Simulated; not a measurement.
Profile along the Mg–As line in Ba(MgAs)2 (space group P-3m1)

Ba(MgAs)₂ (space group P-3m1)

Space group P-3m1 (No. 164); a = b = 4.4145 Å, c = 7.5712 Å, α = β = 90.00°, γ = 120.00°

| atom | site | symmetry | x | y | z |
|---|---|---|---|---|---|
| Ba | 1a | -3m. | 0.0000 | 0.0000 | 0.0000 |
| Mg | 2d | 3m. | 0.6667 | 0.3333 | 0.3759 |
| As | 2d | 3m. | 0.3333 | 0.6667 | 0.2701 |

Fields along a shortest Mg–As line of a (1 -1 0 0) plane (2.68 Å), from Mg to As, interpolated on the slice's grid (step about 0.2 Å). Method: LDA (plane waves to 420 eV, PAW, scalar-relativistic). k mesh 9×9×5. These are valence fields of a PAW run, semicore shells included where kept as valence: close to a nucleus they are smooth pseudo fields. Ba(MgAs)2 was relaxed with its symmetry unable to fall. This structure of Ba(MgAs)2 comes from the Materials Project and wasn't matched to a measured cell, so whether it has been observed is unchecked.

| distance from Mg (Å) | valence electron density (e/Å³) | electron localisation function |
|---|---|---|
| 0.00 | 31.34 | x |
| 0.13 | 27.39 | x |
| 0.27 | 18.64 | x |
| 0.40 | 9.46 | x |
| 0.54 | 3.04 | 0.40 |
| 0.67 | 0.78 | 0.25 |
| 0.80 | 0.30 | 0.09 |
| 0.94 | 0.20 | 0.08 |
| 1.07 | 0.19 | 0.29 |
| 1.21 | 0.22 | 0.56 |
| 1.34 | 0.27 | 0.71 |
| 1.47 | 0.34 | 0.75 |
| 1.61 | 0.45 | 0.71 |
| 1.74 | 0.61 | 0.68 |
| 1.88 | 0.96 | 0.64 |
| 2.01 | 2.01 | 0.55 |
| 2.14 | 4.83 | 0.39 |
| 2.28 | 10.84 | x |
| 2.41 | 20.30 | x |
| 2.55 | 29.77 | x |
| 2.68 | 32.41 | x |

x: too close to a nucleus for the ELF to mean much.

Density on the Mg–As line (2.68 Å) at its density minimum, 1.0 Å from Mg: 0.19 e/Å³. ELF at that point: 0.2. ELF maximum in the middle third of the Mg–As line: 0.75, 1.5 Å from Mg.
